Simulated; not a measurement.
The calculation used DFT PBE, scalar-relativistic, plane waves, PAW. All cells share a 420 eV cutoff and Γ-centred k meshes spaced at most about 0.3 Å⁻¹ (about 0.25 or finer for metals, 2π included). No spin polarisation.

These are static total energies at zero pressure.

Two relaxed structures of MgNi2Te3:

A.

```xyz
12
Lattice="4.1636 0.0000 0.0000 -2.0818 3.6058 0.0000 0.0000 0.0000 21.2990" Properties=species:S:1:pos:R:3 pbc="T T T"
Mg    0.0000    2.4039    7.2126
Mg    2.0818    1.2019   17.8621
Ni    0.0000    2.4039    0.0576
Ni    0.0000    2.4039   14.0581
Ni    2.0818    1.2019    3.4086
Ni    2.0818    1.2019   10.7071
Te    0.0000    2.4039    2.5683
Te    0.0000    2.4039   10.0372
Te    0.0000    2.4039   16.5448
Te    2.0818    1.2019    5.8953
Te    2.0818    1.2019   13.2178
Te    2.0818    1.2019   20.6867
```

B.

```xyz
12
Lattice="3.5628 2.0570 5.7808 -3.5628 2.0570 5.7808 0.0000 -4.1140 5.7808" Properties=species:S:1:pos:R:3 pbc="T T T"
Mg    0.0000    0.0000    8.6712
Mg    0.0000    0.0000    0.0000
Ni    0.0000    0.0000   14.6120
Ni    0.0000    0.0000    2.7305
Ni    0.0000    0.0000   11.4017
Ni    0.0000    0.0000    5.9407
Te    2.4897    0.1982   10.1164
Te   -1.4165    2.0570   10.1164
Te   -1.0731   -2.2552   10.1164
Te    1.4165   -2.0570    7.2260
Te   -2.4897   -0.1982    7.2260
Te    1.0731    2.2552    7.2260
```

**Question.** Which is lower in energy, and by how much?

**Answer.** B is lower, by 28 meV/atom. A has Mg and Ni ordered on wurtzite sites, space group P6_3mc (No. 186), 26.6 Å³/atom and no gap on its mesh; B has Mg and Ni ordered on nickel arsenide sites, space group R-3c (No. 167), 21.2 Å³/atom and no gap. Counting Te atoms around Mg and Ni (those within 1.25 times the shortest such distance or 1.15 times the sum of covalent radii, 1.27 where that leaves under three), A has Mg 4, Ni 4 and B has Mg 6, Ni 6. The denser one is the lower, and pressure would at first widen the difference. In A, Mg is surrounded by 4 Te at 2.74–2.82 Å; Ni on its first site is surrounded by 4 Te at 2.50–2.51 Å; around Te on its first site lie 4 Ni at 2.51–2.55 Å; 3 more sites not described. In B, Mg has 2 Ni at 2.73 Å and 6 Te at 2.89 Å; around Ni lie 6 Te at 2.68–2.81 Å, 1 Mg at 2.73 Å and 1 Ni at 3.21 Å; Te is surrounded by 4 Ni at 2.68–2.81 Å and 2 Mg at 2.89 Å. Both come from invented guesses. Shaken at random and relaxed again, B came back. Checks on B: no imaginary mode at Γ (other wave vectors untested).

The k mesh leaves some 4 meV/atom of noise in the energy of each metallic cell. These runs have no spin–orbit coupling, which can matter for Te. Cells without such a test can be saddle points.
